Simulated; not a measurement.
CmRe, relaxed from a CuAu-type start to space group Pm-3m (read at 0.02 Å)

Computed with an electronic-structure code (plane waves, PAW, 420 eV cutoff): PBEsol, scalar-relativistic, collinear spin, Γ-centred 10×10×10 mesh, 0.05 eV Gaussian smearing. The datasets are the program's generated set soft_2.

```
CELL_PARAMETERS angstrom
3.48090 0.00000 0.00000
0.00000 3.48090 0.00000
0.00000 0.00000 3.48492
ATOMIC_POSITIONS crystal
Cm 0.00000 0.00000 0.00000
Re 0.50000 0.50000 0.50000
```

The cell came from substitution into a structure type; no database entry of this phase was matched, which doesn't show that none exists.

Magnetic state: ferromagnetic, site spin moments Cm 6.39; Re -0.78 μB.

At this volume the pressure is -11.3 GPa, so the search was stopped short, and this level's equilibrium lies at a smaller volume.

Path: Γ–X–M–Γ–Z–R–A–Z | X–R | M–A, with Γ = (0.000, 0.000, 0.000), X = (0.000, 0.500, 0.000), M = (0.500, 0.500, 0.000), Z = (0.000, 0.000, 0.500), R = (0.000, 0.500, 0.500), A = (0.500, 0.500, 0.500) in reciprocal vectors of the calculation's cell.

Question: Is it a metal or an insulator, and if it has a gap, where are the band edges on this path?

Answer: A metal: bands cross the Fermi level.

Levels between -5 and 2 eV from the Fermi level at the path's named points:
| point | spin | below E_F (eV) | above E_F (eV) |
| --- | --- | --- | --- |
| Γ | up | -3.53 -3.53 -2.07 -2.07 -2.07 -1.93 -1.93 -1.93 -1.85 | 0.03 0.03 0.04 |
| Γ | down | -3.51 -3.51 -0.34 -0.34 -0.33 | 1.42 1.42 1.42 1.57 1.57 1.57 1.70 |
| X | up | -3.26 -2.96 -2.71 -2.33 -2.33 -2.31 -2.03 -1.74 -1.74 -0.35 | 0.26 0.74 0.74 1.47 |
| X | down | -2.64 -2.46 -2.36 -0.79 -0.79 -0.56 | 0.56 1.27 1.89 1.89 |
| M | up | -4.37 -3.54 -2.24 -2.24 -1.99 -1.95 -1.95 -1.74 -1.69 -1.62 -1.62 | 1.74 1.81 |
| M | down | -4.36 -3.46 -1.79 -1.79 | 0.99 0.99 1.31 1.41 1.43 1.54 1.54 1.94 |
| Z | up | -3.26 -2.96 -2.71 -2.33 -2.33 -2.31 -2.04 -1.74 -1.74 -0.35 | 0.26 0.75 0.75 1.47 |
| Z | down | -2.64 -2.47 -2.37 -0.79 -0.79 -0.55 | 0.55 1.26 1.89 1.89 |
| R | up | -4.38 -3.54 -2.24 -2.24 -1.99 -1.95 -1.95 -1.74 -1.69 -1.60 -1.60 | 1.73 1.80 |
| R | down | -4.36 -3.45 -1.78 -1.78 | 0.99 0.99 1.30 1.40 1.44 1.54 1.54 1.94 |
| A | up | -2.42 -2.01 -2.01 -2.01 -1.79 -1.79 -1.79 -1.04 -1.03 -1.03 -0.54 -0.53 -0.53 | 1.90 1.90 |
| A | down | -0.76 -0.76 -0.76 -0.62 -0.61 -0.61 | 0.23 1.39 1.40 1.55 1.55 1.55 1.86 1.86 1.87 |

Without a U the 5f levels of Cm lie too near the Fermi level, so their share of the states there, and what hangs on it, is overstated. Spin–orbit coupling, which matters for such heavy elements, is left out. The run wasn't fully tested for a lower electronic state. Site moments are of spin, integrated over atomic spheres. No antiparallel order was tried.

Timing: the run behind this (2 atoms in its input, 2 SCF iterations) took 8.3 s of wall time on 4 threads (processor not recorded). The program was a development build.
